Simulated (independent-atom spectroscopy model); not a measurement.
# Photoelectron survey of Yb₂Sn

Material: Yb₂Sn, density 8.748 g/cm³ (from a cell in the Crystallography Open Database). Peak areas are calculated for a homogeneous solid (computed cross sections, dipole angular factors, TPP-2M paths, tabulated binding energies of the elements, no chemical shifts). The TPP-2M gap parameter is set to 0, which shortens the paths if the solid is an insulator. Listed are full shells bound by more than 14 eV, with kinetic energy above 150 eV and area above 1 % of the strongest (a doublet is listed only if both partners pass the cuts on binding and kinetic energy, and then whole if its stronger partner passes 1 %); Auger lines and the 2s levels of N, O and F are left out, and shallow levels are bands in real solids.

Input settings:

```yaml
task: "xps"
elements: ["Yb", "Sn"]
counts: [2, 1]
density: 8.748   # g/cm^3
photon_energy: 1486.7   # eV
source_analyser_angle: 60   # deg
valence_electrons: 20
tpp_gap_parameter: 0.0   # eV
```

Conditions: photon energy 1486.7 eV, 60° between source and analyser.

Peaks as binding energy (eV) (assignment, relative intensity): 23.9 (Sn 4d5/2, 10.6), 24.1 (Yb 5p3/2, 8.2), 24.9 (Sn 4d3/2, 7.4), 30.3 (Yb 5p1/2, 3.9), 52.0 (Yb 5s, 4.2), 83.6 (Sn 4p, 17.7), 137.1 (Sn 4s, 5.2), 182.4 (Yb 4d5/2, 100.0), 191.2 (Yb 4d3/2, 69.0), 339.7 (Yb 4p3/2, 53.1), 388.7 (Yb 4p1/2, 22.3), 480.5 (Yb 4s, 18.2), 484.9 (Sn 3d5/2, 73.1), 493.2 (Sn 3d3/2, 50.3), 714.6 (Sn 3p3/2, 40.2), 756.5 (Sn 3p1/2, 18.8), 884.7 (Sn 3s, 12.2).
